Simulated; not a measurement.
Cs₂LiSbF₆, settings compared

The input file (plane waves):

```yaml
crystal:
  lattice:
    - [3.11425549, 5.42218128, 0.04695417]
    - [-3.10666183, 5.41779614, 0.01365772]
    - [0.0270999, 0.02848119, 5.19362083]
  atoms:
    - { symbol: Li, position: [0.020581, 0.996459, 0.506762] }
    - { symbol: Cs, position: [0.310644, 0.380253, 0.262704] }
    - { symbol: Cs, position: [0.690627, 0.650763, 0.728472] }
    - { symbol: F, position: [0.141775, 0.153282, 0.755916] }
    - { symbol: F, position: [0.734108, 0.113858, 0.742918] }
    - { symbol: F, position: [0.123799, 0.706321, 0.740201] }
    - { symbol: F, position: [0.254912, 0.878098, 0.233669] }
    - { symbol: F, position: [0.873691, 0.868667, 0.245219] }
    - { symbol: F, position: [0.872481, 0.235475, 0.223562] }
    - { symbol: Sb, position: [0.053016, 0.974872, 0.012292] }
kpoints:
  mp_grid: { grid: [4, 4, 4], shift: [0.5, 0.0, 0.5] }
magnetization:
  spin_polarized: false
scf:
  occupations: { method: fermi_dirac }
hamiltonian:
  pseudopotentials: { kind: paw }
  xc: r2scan
basis:
  ecutwfc: 500
output:
  forces: true
  stress: true
  eigenvalues: true
```

Run with:

```bash
dft run input.yaml --threads 1 --pin off --max-ram 2560MiB --backend cpu --events-out ev --progress --plain --runs-dir out
```

Origin of the cell: a known structure type with other elements, at an estimated volume, so it need not be a known compound.

The smearing width isn't typed, so it takes its default of 0.1 eV.

Output of this run (shortened):

```
Pseudopotentials: kind: paw
Pseudopotential: Li, paw, valence charge 3, recommended cutoff 500 eV (meta_gga), Li.paw
Pseudopotential: Cs, paw, valence charge 9, recommended cutoff 500 eV (meta_gga), Cs.paw
Pseudopotential: F, paw, valence charge 7, recommended cutoff 500 eV (meta_gga), F.paw
Pseudopotential: Sb, paw, valence charge 15, recommended cutoff 500 eV (meta_gga), Sb.paw
Functional definition: r2SCAN
  exchange = r2scan_x(k0 = k0, k1 = k1, a1 = a1)
  correlation = r2scan_c
Crystal: 10 atoms, lattice volume = 175.105 Å³
Basis set: ecut = 500 eV, 4461 PW (Γ), exchange–correlation on 192×192×160 points (64 copies of the dense FFT grid, shifted against one another)
Bands: 49, of which v1, the nominal top of the filled ones, is band 39 counted from 1 (38 counted from 0)
[… 14 lines left out …]
Initial density: superposition of atomic densities (neutral atoms: chi_scale 0, normalization atom), corrected by the library's trained network
Functional: x = r2scan, c = r2scan; τ floored in thin density (d = 2e-4 eV/Å³)
SCF iter   1: F=—  HF=-22937.889919 eV  Δρ=9.53e-3  dr2=1.53e-1  dr2_τ=4.41e-1
SCF iter   2: F=—  HF=-22938.143765 eV  Δρ=4.60e-3  dr2=2.58e-2  dr2_τ=2.81e-3  defer=51
SCF iter   3: F=—  HF=-22938.142049 eV  Δρ=1.69e-3  dr2=4.74e-3  dr2_τ=4.04e-4  defer=19
SCF iter   4: F=—  HF=-22938.141802 eV  Δρ=5.42e-4  dr2=4.93e-4  dr2_τ=4.36e-5  defer=19
SCF iter   5: F=—  HF=-22938.141824 eV  Δρ=2.00e-4  dr2=9.27e-5  dr2_τ=5.01e-6  defer=19
SCF iter   6: F=—  HF=-22938.141731 eV  Δρ=9.95e-5  dr2=1.30e-5  dr2_τ=1.19e-6  defer=19
SCF iter   7: F=—  HF=-22938.141731 eV  Δρ=3.46e-5  dr2=1.61e-6  dr2_τ=1.46e-7  defer=19
SCF iter   8: F=—  HF=-22938.141731 eV  Δρ=1.12e-5  dr2=2.11e-7  dr2_τ=1.91e-8  defer=19
SCF iter   9: F=-22938.141731 eV  HF=-22938.141731 eV  Δρ=3.31e-6  dr2=2.29e-8  dr2_τ=1.51e-9
SCF 1 converged in 9 iterations: F = -22938.141731 eV  dr2 = 2.29e-8
SCF converged after 9 iterations
Free energy (F): -22938.141731 eV
Harris-Foulkes:  -22938.141731 eV  (|F-HF|=3.61e-9)
Internal energy: -22938.141710 eV  (E = F + TS)
E sigma→0 (E₀):  -22938.141721 eV
Entropy (-TS):   -0.000021 eV (-0.002 meV/atom)
Fermi energy:    9.363590 eV
--- Per-component energies (eV) ---
  E_band       = -611.862903
  E_kinetic    = 1796.457932
  E_local      = -7978.521597  (includes V_loc(G=0)·N_el)
  E_nonlocal   = 835.144722
  E_hartree    = 3377.881733
  E_xc         = -948.749417
  E_vxc        = -1104.934748  (∫ρ·V_xc dr)
  E_paw        = -16036.132781  (= ΣΔE_a)
  E_vpaw       = -988.757367  (= ΣTr[D̂ρ^β])
  E_aug_tail   = 0.006198  (compensation charges beyond the density's cutoff)
  E_vtau       = 72.979007  (kinetic-family band-sum trace: ∫τ·v_τ [+ j·A + Jᵃ·Aᵃ] dr)
  E_ewald      = -3984.645946
  E_core_change = 0.417446  (= ΣΔE_core)
  E_smearing   = -0.000021  (= −TS)
  Σ components = -22938.141731   (vs F -22938.141731, Δ=0.00e0)
--- Forces (eV/Å), atoms counted from 1 ---
  atom   1  Li    -0.611745    -0.751925     1.066484
[… 4 lines left out …]
  atom   6  F      2.615343    -2.216392    -3.026089
  atom   7  F     12.650441     8.388895    16.288483
  atom   8  F     -0.120481    -2.883760     1.740567
  atom   9  F     -5.618107     2.550761     3.822547
  atom  10  Sb    -7.282059    -8.048006   -16.174100
  max |Σ_I F_I| component: 6.97e-5 eV/Å
--- Stress (GPa, compression-positive) ---
       25.496149       1.291763       7.653547
        1.291771      19.002853       7.187795
        7.653544       7.187786      34.918877
  P = ⅓ Tr σ = 26.4726 GPa (264.726 kbar)
```

The same input was run again with these changes:

1. `crystal.symmetry` default → { detect: false }; `kpoints.mp_grid.shift` [0.5, 0.0, 0.5] → [0.5, 0.5, 0.5]
2. `hamiltonian.xc` r2scan → pbe
3. `basis.ecutwfc` 500 → "450 eV"; `basis.xc_grid` default → 2
4. `basis.ecutrho_ratio` default → 1; `scf.max_iter` default → 100

```json
{"run": "base", "end": "converged", "SCF iterations": "9", "P (GPa)": "26.47", "max force component (eV/Å)": "16.288", "moment (μB)": "–", "ΔE(σ→0) (meV/atom)": "0"}
{"run": "1", "end": "converged", "SCF iterations": "9", "P (GPa)": "26.47", "max force component (eV/Å)": "16.288", "moment (μB)": "–", "ΔE(σ→0) (meV/atom)": "0.00"}
{"run": "2", "end": "converged", "SCF iterations": "9", "P (GPa)": "28.82", "max force component (eV/Å)": "16.651", "moment (μB)": "–", "ΔE(σ→0) (meV/atom)": "–"}
{"run": "3", "end": "converged", "SCF iterations": "9", "P (GPa)": "26.49", "max force component (eV/Å)": "16.294", "moment (μB)": "–", "ΔE(σ→0) (meV/atom)": "1.11"}
{"run": "4", "end": "converged", "SCF iterations": "9", "P (GPa)": "28.71", "max force component (eV/Å)": "16.074", "moment (μB)": "–", "ΔE(σ→0) (meV/atom)": "-245.49"}
```

Energies are compared only where functional, datasets, charge and starting cell are the same.

Not properties of the system: run 4 (a density cutoff below four times the waves').

Caveats of the base run: no spin-orbit coupling, though heavy elements are present; the given cell is far from equilibrium, with atoms too close or a volume far off.

Run 3: the cutoff lies below the datasets' advice.

The base run took 50 s on 1 thread of Intel(R) Xeon(R) Platinum 8488C (Sapphire Rapids) (shared host), peak memory 0.9 GiB, from the program's own first density.
